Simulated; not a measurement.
SrF₂ (fluorite, space group No. 225) under volume change, DFT-PBEsol with PAW potentials, scaled uniformly.

| V (Å³/atom) | E − E(relaxed) (meV/atom) | P (GPa) | gap on the k-mesh (eV) |
|---|---|---|---|
| 14.478 | 34.9 | 8.55 | 7.43 |
| 14.956 | 14.5 | 5.20 | 7.24 |
| 15.433 | 3.4 | 2.37 | 7.07 |
| 15.910 | 0.0 | -0.01 | 6.90 |
| 16.388 | 3.1 | -2.02 | 6.74 |
| 16.865 | 11.7 | -3.72 | 6.59 |
| 17.342 | 25.0 | -5.14 | 6.45 |

Q: What does a third-order Birch–Murnaghan fit give for V₀, B₀ and B′?

A: V₀ = 15.91 Å³/atom, B₀ = 72.9 GPa, B′ = 4.7.

Q: How does the gap respond to pressure near equilibrium?

A: dE_g/d ln V ≈ -5.4 eV, so dE_g/dP = −(dE_g/d ln V)/B₀ ≈ 74 meV/GPa (for the gap sampled on this mesh).

Space group Fm-3m (fluorite). The PBEsol relaxation kept the symmetry of its start; phonons on a q-mesh show no instability. Scalar-relativistic: spin–orbit coupling is off unless named, which matters more the heavier the elements.

Potentials: the later of the program's two PAW sets.
